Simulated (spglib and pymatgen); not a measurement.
Space group P4/nmm, origin choice 1 (No. 129); a = b = 3.6560 Å, c = 6.5145 Å, α = β = γ = 90.00°

```csv
atom,site,symmetry,x,y,z
Fe,2a,-4m2,0.0000,0.0000,0.0000
Te,2c,4mm,0.5000,0.0000,0.2797
```

Question: Do the factor-group analysis of the Γ-point phonons.

Answer: Point group 4/mmm, 4 atoms in the primitive cell, 12 modes. Γ = A1g + B1g + 2Eg + 2A2u + 2Eu. Acoustic: A2u + Eu. IR active: A2u + Eu. Raman active: A1g + B1g + 2Eg. Silent: none. (Labels as in phonopy's character tables, standard setting.)

The structure is the DFT-relaxed one (GGA, GGA+U or r2SCAN) of Materials Project entry mp-21273. By spglib and pymatgen, symprec 0.01 Å.
